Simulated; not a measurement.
# BaMgH4: competing structures

Method: DFT PBE, scalar-relativistic, plane waves, PAW. All cells share a 420 eV cutoff and Γ-centred k meshes spaced at most about 0.3 Å⁻¹ (about 0.25 or finer for metals, 2π included). No spin polarisation.

Energies over the elements count from the elements' standard structures at the same level (H₂ as a molecule), with no fitted energy shifts.

These are static total energies at zero pressure. Only the structures computed here compete, so a lower one can exist. Kohn–Sham gaps at this level usually fall short of measured ones. With hydrogen, zero-point motion can shift formation energies by some tens of meV/atom.

Invented guesses were relaxed alike, and ends that match in structure were merged. ΔE counts from the first row. Coordination counts H atoms around Ba and Mg (those within 1.25 times the shortest such distance or 1.15 times the sum of covalent radii; a plus sign parts nearer from farther groups). The ends were matched against large subsets of the Crystallography Open Database and the Materials Project, so a missing match doesn't prove that a structure is unreported.

| # | reached from | type and space group | atoms | Å³/atom | coordination | ΔE (meV/atom) | gap on mesh (eV) | in databases |
| --- | --- | --- | --- | --- | --- | --- | --- | --- |
| 1 | a relaxed cell, shaken at random and relaxed again | Cm (No. 8) | 6 | 14.9 | Ba 11, Mg 3+2 | 0 | 1.43 | no match |
| 2 | random cell | P6mm (No. 183) | 6 | 17.8 | Ba 7, Mg 1 | 656 | 0.00 | no match |
| 3 | YFeNi4 type (P-6m2) | P-6m2 (No. 187) | 6 | 13.1 | Ba 15, Mg 6 | 693 | 0.00 | no match |

The lowest: Space group Cm (No. 8), monoclinic, a = 7.375 Å, b = 4.246 Å, c = 5.791 Å, β = 98.8°. Ba is surrounded by 10 H at 2.65–2.90 Å, 1 H at 3.15 Å and 2 Mg at 3.32 Å; around Mg lie 3 H at 1.85–1.94 Å, 2 H at 2.13 Å and 2 Ba at 3.32 Å; H on its first site has 1 Mg at 1.86 Å, 4 H at 2.42–2.49 Å and 3 Ba at 2.70–2.74 Å; H on its second site has 1 Mg at 1.94 Å, 3 H at 2.42–2.48 Å and 3 Ba at 2.65–2.68 Å; H on its third site is surrounded by 2 Mg at 2.13 Å, 1 Ba at 2.66 Å, 7 H at 2.76–2.94 Å, 1 H at 3.10 Å and 1 Ba at 3.15 Å; 1 more site not described. Its energy over the elements is −0.288 eV/atom. A negative formation energy is needed for stability but isn't enough: competing phases decide. An observed structure of this formula, if there is one, may be missing.

```
CELL_PARAMETERS angstrom
3.68743 -2.12300 0.00000
3.68743 2.12300 0.00000
-0.88854 0.00000 5.72206
ATOMIC_POSITIONS crystal
Ba 0.62435 0.62435 0.99069
Mg 0.17495 0.17495 0.43565
H 0.31176 0.31176 0.19189
H 0.98181 0.98181 0.16801
H 0.65926 0.65926 0.45531
H 0.24686 0.24686 0.75681
```

The second: Space group P6mm (No. 183), hexagonal, a = 4.141 Å, c = 7.175 Å. Ba has 1 H at 2.53 Å, 6 H at 2.75 Å and 1 Mg at 2.86 Å; around Mg lie 1 H at 1.79 Å, 6 H at 2.32 Å and 1 Ba at 2.86 Å; H on a site of symmetry 2mm is surrounded by 4 H at 2.07 Å, 2 Mg at 2.32 Å and 2 Ba at 2.75 Å; H on a site of symmetry 6mm has 1 Mg at 1.79 Å and 1 Ba at 2.53 Å. Counting H atoms around Ba and Mg, the first has Ba 11, Mg 3+2 and the second has Ba 7, Mg 1. Shaken at random and relaxed again, row 2 falls into row 1, 0.66 eV/atom lower, so it is a saddle point or a shallow minimum. Cells without such a test can be saddle points. Some structure types and database cells were kept out of the candidates from the start, so a known form may be missing.
